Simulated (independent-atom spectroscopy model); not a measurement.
## CoSi₂: electron backscattering and penetration

Material: CoSi₂, density 4.951 g/cm³ (from a cell in the Crystallography Open Database). Monte Carlo simulation with 6000 electron tracks, free-atom Dirac elastic cross sections and the Joy-Luo stopping power; no straggling, secondaries or channelling.

Beam tilt 30° from the normal.

```tsv
beam (keV)	backscatter coefficient	mean exit energy / beam energy	depth holding 99 % of tracks (nm)	median deposition depth (nm)	radius holding 90 % of exits (nm)
10	0.27	0.67	540	170	340
15	0.28	0.68	1100	340	660
50	0.27	0.66	8300	2700	5400
```

Run: 2.1 s of CPU time on 1 thread of Intel(R) Xeon(R) Processor @ 2.60GHz (shared host), peak memory 0.87 GiB.
